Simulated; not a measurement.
Au:
```xyz
2
Lattice="4.4139 0.0000 0.0000 -2.2069 3.8225 0.0000 0.0000 0.0000 26.0000" Properties=species:S:1:pos:R:3 pbc="T T F"
Au     0.0000     2.5484    13.0000
Au     2.2069     1.2742    13.0000
```
Free-standing layer in the xy plane with vacuum along z and no interaction between images.

Relaxed with r²SCAN+D4.

**Question.** All from DFT-r²SCAN+D4 with PAW potentials, unless another level is named. Give the electronic character.

**Answer.** metallic without spin–orbit coupling. With it, a 12 × 12 k-mesh shows a gap of about 0.06 eV, though bands may still overlap between the mesh points.

**Question.** And the work function?

**Answer.** 5.87 eV.

Space group P6/mmm (flat honeycomb). The layer was typed in or built on a layer type; whether it exists free-standing was not checked. It is flat by the symmetry kept. The cell was relaxed with r²SCAN+D4 under the symmetry of its start; its stability against distortions is not shown here. The pairwise dispersion correction was not fitted to metals. Spin–orbit coupling is left out wherever it is not named.

Potentials: the later of the program's two PAW sets.
